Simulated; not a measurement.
ScF₃ (ReO3 type, space group No. 221), a = b = c = 4.0204 Å, α = β = γ = 90.00°.

Relaxed with PBEsol.

Problem. Give the optical modes at the zone centre with their infrared activity from DFPT, plane-wave PAW PBEsol.

Solution. Transverse frequencies, without the LO–TO term; a row sums one degenerate level.

| ω (cm⁻¹) | degeneracy | IR ((D/Å)²/amu) | activity | symmetry |
|---|---|---|---|---|
| 130 | 3 | 0.00 | IR-inactive | T2u |
| 192 | 3 | 12.92 | IR | T1u |
| 447 | 3 | 41.13 | IR | T1u |

Problem. How high does the top mode go among those that the LO–TO term moves?

Solution. 661 cm⁻¹ for q along x.

Space group Pm-3m (ReO3 type). The workflow started from an entry of the Crystallography Open Database (COD, 300 K), which files this formula under 4 space groups. Its standing as an ambient phase is unchecked. The PBEsol relaxation kept the symmetry of its start; of distortions, only those at the zone centre were tested. The run is not spin-polarised.

Potentials: the later of the program's two PAW sets.
